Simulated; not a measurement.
A geometry of AlNi$_{3}$ away from equilibrium: step 7 of the relaxation of a generated cell, AlNi3 built in the AFLOW prototype A3B_cP4_221_d_a (D0_9, as in ReO3). These are PBEsol (plane waves to 420 eV, PAW, scalar-relativistic) values and carry that method's errors. Γ-centred k-mesh 9×9×9 on the run's cell (coarser than for final values), Fermi–Dirac smearing 0.05 eV.

```
AlNi3
1.0
    4.10504     0.00000     0.00000
    0.00000     4.10504     0.00000
    0.00000     0.00000     4.10504
Al Ni
1 3
Direct
  0.00000   0.00000   0.00000
  0.50000   0.00000   0.00000
  0.00000   0.00000   0.50000
  0.00000   0.50000   0.00000
```
Spin-polarised start, with parallel moments on Ni.

Task: Which atoms carry the largest force, and which way does it point?

Result: No atom: all forces are below 0.005 eV/Å; only the cell is out of equilibrium.

Task: What is the pressure?

Result: +12.1 GPa, compression positive.

Spin state reached: ferromagnetic (net 0.15 μB/atom), from parallel starting moments; other spin orders were not run from this start.

The run could not lose the symmetry of its start.

All atoms sit on sites fixed by symmetry, so only the cell could relax.

The first start was generated by placing the elements on the sites of a structure type. Materials Project lists a structure of AlNi3 in the same space group, Pm-3m (No. 221); the sites were not compared with it, nor with measured phases.
